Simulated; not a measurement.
BeO (wurtzite), relaxed with HSE06 (plane waves, PAW): a = b = 2.686 Å, c = 4.359 Å, α = β = 90.00°, γ = 120.00°.

```
Item                  Result
--------------------  ------
gap (eV)                9.64
B₀ by P(V) fit (GPa)     228
```

### Question
The same phase is relaxed and computed with PBEsol in the same code. What are the cell and these values now?

### Answer
a = b = 2.6928 Å, c = 4.3726 Å, α = β = 90.00°, γ = 120.00°.

gap (eV): 7.51
B₀ by P(V) fit (GPa): 218

All cells were relaxed under the symmetry of their starts (and spin orders); stability against distortions was not tested throughout.

Potentials: the earlier of the program's two PAW sets. The files were generated under PBE; for other functionals the program regenerates the frozen cores, and for LDA and PBEsol the local potential too.

The program is a plane-wave DFT code.
